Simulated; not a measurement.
Question: Each is relaxed and computed with an electronic-structure code at the r²SCAN level (PAW). Which is the only one with a gap?
(A) LaTiGe3, P6_3/mmc (La on 2d, Ti on 2a, Ge on 6h)
(B) Ti2AlGe3, Amm2 (Pearson symbol oS12)
(C) La2MgSi2, P4/mbm (La on 4h, Mg on 2a, Si on 4g)
(D) Mg2TiO4, P4_122 (Pearson symbol tP28)

Answer: D, Mg2TiO4, P4_122 (Pearson symbol tP28). Mg2TiO4: gap 3.97 eV (direct); Ti2AlGe3: metal; La2MgSi2: metal; LaTiGe3: metal. Standing as an ambient phase not checked: Mg2TiO4, P4_122 (Pearson symbol tP28); Ti2AlGe3, Amm2 (Pearson symbol oS12); La2MgSi2, P4/mbm (La on 4h, Mg on 2a, Si on 4g); LaTiGe3, P6_3/mmc (La on 2d, Ti on 2a, Ge on 6h). Perhaps ordered models of mixed-site phases: Ti2AlGe3, Amm2 (Pearson symbol oS12). All cells were relaxed under the symmetry of their starts (and spin orders); stability against distortions was not tested throughout. Rows with no word on spin ran without spin polarisation. Scalar-relativistic: spin–orbit coupling is off unless named, which matters more the heavier the elements.

Potentials: the later of the program's two PAW sets.
